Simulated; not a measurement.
Here is the system:

ZnF₂:
```
CELL_PARAMETERS angstrom
      4.80081     0.00000     0.00000
      0.00000     4.80081     0.00000
      0.00000     0.00000     3.17521
ATOMIC_POSITIONS crystal
  Zn 0.00000 0.00000 0.00000
  Zn 0.50000 0.50000 0.50000
  F  0.30437 0.30437 0.00000
  F  0.19563 0.80437 0.50000
  F  0.69563 0.69563 0.00000
  F  0.80437 0.19563 0.50000
```

This is the PBE-relaxed structure.

Question: All from PBE in a plane-wave PAW code, unless another level is named. Estimate the electron effective mass.

Answer: 0.41, 0.45, 0.45 mₑ (principal values).

Question: What about the band gap?

Answer: 3.52 eV (smallest direct gap 3.53 eV).

Question: Predict the conduction-band minimum.

Answer: at Γ.

Space group P4_2/mnm (rutile). Symmetry was held in the PBE relaxation.

Potentials: the later of the program's two PAW sets.
